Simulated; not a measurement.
YCuO₂ in space group R-3m (No. 166; Y on 3b, Cu on 3a, O on 6c), plane-wave PAW r²SCAN. The conduction-band minimum lies at L, with 3 equivalent valleys. Second derivatives d²E/dk² of the lowest band at one valley (eV·Å²), along Cartesian directions:

```
direction  d²E/dk²
---------  -------
[100]        6.405
[010]        18.51
[001]        9.662
[110]        12.46
[101]        8.034
[011]        9.101
```

Task: Find the principal effective masses, the density-of-states mass and the conductivity mass.

Result: Off-diagonal terms follow from H_xy = H[110] − (H_xx + H_yy)/2, and m*/mₑ = 7.620 eV·Å² over each eigenvalue: 0.37, 1.0, 1.2. One valley's DOS mass (m₁m₂m₃)^(1/3) = 0.77, conductivity mass 3/(Σ 1/mᵢ) = 0.66 mₑ.

Task: What effective density of states Nc follows at 300 K for parabolic valleys?

Result: Nc = 2.509e19 × 3 × (0.77)^(3/2) ≈ 5.1e19 cm⁻³.

The first step of the workflow began from a Materials Project structure, measured or hypothetical; the Crystallography Open Database copy checked does not list it. Whether it is the stable phase at ambient conditions was not checked. The cell was relaxed with r²SCAN under the symmetry of its start; whether a distortion lowers the energy is not shown. No spin polarisation was allowed. No Hubbard U is applied. Spin–orbit coupling is left out wherever it is not named.

Potentials: the later of the program's two PAW sets.

Edges and masses are those of Kohn–Sham bands, whose gap is no quasiparticle gap.
